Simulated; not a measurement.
Input file for the unnamed code:

Unnamed-code input:
```yaml
crystal:
  lattice:
    - [0.0, 1.9850425113, 1.9850425113]
    - [1.9850425113, 0.0, 1.9850425113]
    - [1.9850425113, 1.9850425113, 0.0]
  atoms:
    - { symbol: Pt, position: [0.0, 0.0, 0.0] }
kpoints:
  mp_grid: { grid: [18, 18, 18] }
  band_path:
    path:
      - [[0.0, 0.0, 0.0], [0.5, 0.0, 0.5], [0.625, 0.25, 0.625]]  # Γ-X-U
      - [[0.375, 0.375, 0.75], [0.0, 0.0, 0.0], [0.5, 0.5, 0.5], [0.5, 0.25, 0.75], [0.5, 0.0, 0.5]]  # K-Γ-L-W-X
    npoints: 18
basis: { xc_grid: 2 }
hamiltonian:
  xc: pbe
  pseudopotentials: { kind: paw }
scf:
  n_extra_bands: 8
  convergence: { dr2_threshold: 0.0000000001 }
  occupations: { method: gaussian, width: 0.1 }
checkpoint: { write: metal.run }
output:
  forces: true
  stress: true
  eigenvalues: true
  cutoff_correction: 700 eV
  dos:
    e_range: [-15.0, 12.0]
    de: 0.05
    nscf_kmesh: { grid: [27, 27, 27] }
    projected: { site_lists: { cell: [Pt] } }
```

Output (shortened):

```
Pseudopotentials: kind: paw
Pseudopotential: Pt, paw, valence charge 18
Functional definition: PBE
Crystal: 1 atoms, lattice volume = 15.644 Å³
Basis set: ecut = 420 eV, 331 PW (Γ), exchange–correlation on 40×40×40 points (8 copies of the dense FFT grid, shifted against one another)
Bands: 17, of which v1, the nominal top of the filled ones, is band 9 counted from 1 (8 counted from 0)
Symmetry: 48 space group operations
Space group: Fm-3m (ITA 225), of the structure as read, at distance tolerance 2.5e-5 Å
k-points: 195 of 5832
Initial wavefunctions: pseudopotential atomic-orbital guess
Eigensolver: davidson
Functional: x = pbe(κ = 0.804, μ = 0.2195149727645171), c = pbe(β = 0.06672455060314922)
SCF iter   1: F=—  HF=-12523.016253 eV  |F-HF|=—  |Δ(HF+E_count)|=         —  Δρ=3.23e-3  dr2=2.35e-4  ethr=1.77e-3  ⟨swp⟩=5.0  Hψ=16915  notcnv=0  defer=4
all-band conjugate gradients solve this SCF's bands
preconditioner: auto → none
SCF iter   2: F=—  HF=-12523.016247 eV  |F-HF|=—  |Δ(HF+E_count)|=   5.54e-6  Δρ=1.88e-3  dr2=1.44e-4  ethr=1.31e-6  ⟨swp⟩=2.7  Hψ=6393  notcnv=0  defer=7
SCF iter   3: F=—  HF=-12523.016393 eV  |F-HF|=—  |Δ(HF+E_count)|=   1.46e-4  Δρ=6.48e-4  dr2=3.45e-5  ethr=7.98e-7  ⟨swp⟩=2.0  Hψ=3717  notcnv=0  defer=7
SCF iter   4: F=—  HF=-12523.016399 eV  |F-HF|=—  |Δ(HF+E_count)|=   5.90e-6  Δρ=2.24e-4  dr2=7.90e-6  ethr=1.91e-7  ⟨swp⟩=2.1  Hψ=3887  notcnv=0  defer=7
SCF iter   5: F=—  HF=-12523.016399 eV  |F-HF|=—  |Δ(HF+E_count)|=   3.75e-7  Δρ=8.88e-5  dr2=1.25e-6  ethr=4.39e-8  ⟨swp⟩=1.4  Hψ=3110  notcnv=0  defer=7
SCF iter   6: F=—  HF=-12523.016398 eV  |F-HF|=—  |Δ(HF+E_count)|=   8.42e-7  Δρ=1.21e-5  dr2=2.43e-8  ethr=6.92e-9  ⟨swp⟩=2.3  Hψ=3575  notcnv=0  defer=7
SCF iter   7: F=—  HF=-12523.016398 eV  |F-HF|=—  |Δ(HF+E_count)|=   5.79e-9  Δρ=4.10e-6  dr2=2.78e-9  ethr=1.35e-10  ⟨swp⟩=1.5  Hψ=3126  notcnv=0  defer=7
SCF iter   8: F=—  HF=-12523.016398 eV  |F-HF|=—  |Δ(HF+E_count)|=  7.62e-10  Δρ=8.63e-7  dr2=1.23e-10  ethr=1.55e-11  ⟨swp⟩=2.3  Hψ=3606  notcnv=0  defer=7
SCF iter   9: F=-12523.016398 eV  HF=-12523.016398 eV  |F-HF|=1.82e-12  |Δ(HF+E_count)|=  4.73e-11  Δρ=1.75e-7  dr2=5.05e-12  ethr=1.00e-12  ⟨swp⟩=6.7  Hψ=12002  notcnv=0
SCF 1 converged in 9 iterations: F = -12523.016398 eV  dr2 = 5.05e-12
NSCF: frozen V_eff on 110 k-points
NSCF: frozen V_eff on 560 k-points
SCF converged after 9 iterations
Free energy (F): -12523.016398 eV
Harris-Foulkes:  -12523.016398 eV  (|F-HF|=1.82e-12)
Internal energy: -12523.005155 eV  (E = F + TS)
E sigma→0 (E₀):  -12523.010776 eV
Entropy (-TS):   -0.011243 eV (-11.243 meV/atom)
Estimated correction to a cutoff of 700 eV: -0.001894 eV
Fermi energy:    22.287407 eV
--- Per-component energies (eV) ---
  E_band       = -145.355042
  E_kinetic    = 636.997087
  E_local      = -1509.403149  (includes V_loc(G=0)·N_el)
  E_nonlocal   = 199.798320
  E_hartree    = 559.064327
  E_xc         = -261.599113
  E_vxc        = -302.599283  (∫ρ·V_xc dr)
  E_paw        = -9453.889562  (= ΣΔE_a)
  E_vpaw       = -288.276774  (= ΣTr[D̂ρ^β])
  E_aug_tail   = 0.000204  (compensation charges beyond the density's cutoff)
  E_ewald      = -2693.973269
  E_smearing   = -0.011243  (= −TS)
  E_closure    = 0.000000  (closes the sum)
  Σ components = -12523.016398   (vs F -12523.016398, Δ=0.00e0)
  [band-id]    e_kinetic+e_local+e_nonlocal+2·e_hartree+e_vxc+e_vpaw+e_augmentation_tail = -145.354941   (vs E_band -145.355042, Δ=1.02e-4)
--- Forces (eV/Å), atoms counted from 1 ---
  atom   1  Pt     0.00000000     0.00000000     0.00000000
  max |Σ_I F_I| component: 0.0 eV/Å
--- Stress (GPa, compression-positive) ---
       -0.000615       0.000000       0.000000
        0.000000      -0.000615       0.000000
        0.000000       0.000000      -0.000615
  P = ⅓ Tr σ = -0.0006 GPa (-0.006 kbar)
  The stress holds the Pulay correction. Without it, at fixed plane waves, as pw.x and ABINIT print it: P = -0.0720 GPa
  The stress includes an estimate of the error left by incomplete SCF convergence (largest component -0.0004 GPa).
--- Band table (eV; the first three rows and the last of 195) ---
  k-point 0: bands = ["-76.0906", "-30.1066", "-30.1066", "-30.1066", "12.4577", "18.7033", "18.7033", "18.7033", "20.7374", "20.7374", "36.9940", "41.7323", "41.7323", "41.7323", "46.8808", "53.3229", "53.3229"]
  k-point 1: bands = ["-76.0898", "-30.1193", "-30.1085", "-30.1085", "12.5782", "18.6511", "18.7508", "18.7508", "20.7114", "20.7114", "37.1749", "41.0682", "41.9099", "41.9099", "47.5938", "51.8165", "52.6231"]
  k-point 2: bands = ["-76.0874", "-30.1558", "-30.1137", "-30.1137", "12.9294", "18.5167", "18.8750", "18.8750", "20.6562", "20.6562", "37.6636", "39.6745", "42.4250", "42.4250", "48.2195", "50.6122", "51.0635"]
  k-point 194: bands = ["-76.0537", "-30.4016", "-30.3608", "-30.2657", "16.8756", "17.5770", "18.4270", "20.4802", "22.7461", "29.1899", "29.6795", "31.0392", "34.0147", "45.9073", "46.9397", "48.3437", "53.2059"]
  band table: 17 of 17 bands, residual norms ≤ 1.0e-3 eV
```

Cost: around 12 core-seconds (rough) on shared cores.

The cell was relaxed with PBE under the symmetry of its start. The run is not spin-polarised. Spin–orbit coupling is left out wherever it is not named.

Potentials: the later of the program's two PAW sets.

The unnamed code is a plane-wave DFT program.
